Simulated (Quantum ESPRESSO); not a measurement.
**Electric field gradients in CsAlF4**

```xyz
18
Lattice="9.4362 0.0000 0.0000 -4.7181 8.1720 0.0000 0.0000 0.0000 3.7067" Properties=species:S:1:pos:R:3 pbc="T T T"
Cs    -2.6883     4.6563     1.8533
Cs     5.3767     0.0000     1.8533
Cs     2.0298     3.5157     1.8533
Al     2.0563     0.0000     0.0000
Al     3.6899     6.3912     0.0000
Al    -1.0282     1.7808     0.0000
F      1.9826     0.0000     1.8533
F      3.7268     6.4550     1.8533
F     -0.9913     1.7170     1.8533
F      3.2458     1.2919     0.0000
F      4.2140     4.7151     0.0000
F      6.6945     2.1650     0.0000
F     -0.5041     3.4569     0.0000
F      1.9764     6.0070     0.0000
F     -1.4723     6.8801     0.0000
F     -3.9878     6.9071     0.0000
F      7.9756     0.0000     0.0000
F      0.7303     1.2649     0.0000
```
The geometry is a computed Materials Project entry, not a measured one. It is CsAlF4 in P-62m; whether this form has been observed was not checked. Stability against distortions was not tested. Forces on the atoms reach 0.38 eV/Å at this level.

Computed: field gradients by a PBE PAW density (pw.x of a modified build of Quantum ESPRESSO, JTH datasets) with the all-electron reconstruction of Petrilli and co-workers, 22.5 Ha, k-mesh 3×3×6 through Γ.

| site | site symmetry | Vzz (a.u.) | η_Q | ∣C_Q∣ (MHz) |
|---|---|---|---|---|
| Cs (atoms 1, 2, 3) | m2m | -0.440 | 0.98 | 0.35 (¹³³Cs) |
| Al (atoms 4, 5, 6) | m2m | 0.207 | 0.22 | 7.13 (²⁷Al) |
| F1 (atoms 7, 8, 9) | m2m | 1.232 | 0.03 | – |
| F2 (atoms 10, 11, 12, 13, 14, 15) | m | 0.627 | 0.06 | – |
| F3 (atoms 16, 17, 18) | m2m | 1.119 | 0.13 | – |

Quadrupole moments taken as inputs (sizes, barn, from the tables of PySCF and pymatgen): ¹³³Cs 0.00343, ²⁷Al 0.1466.

Convention: |Vzz| is the largest principal value, η_Q = (Vxx − Vyy)/Vzz, |C_Q| = |eQVzz/h|. Cores are frozen. Against all-electron runs on small test molecules, this scheme's |Vzz| missed by −7 % on Al, −6 to +4 % (−29 % in KF) on F. Cs had no test against all-electron runs. Spin–orbit coupling is left out, a limit on Cs. Where η passes 0.9 the sign of Vzz means little.
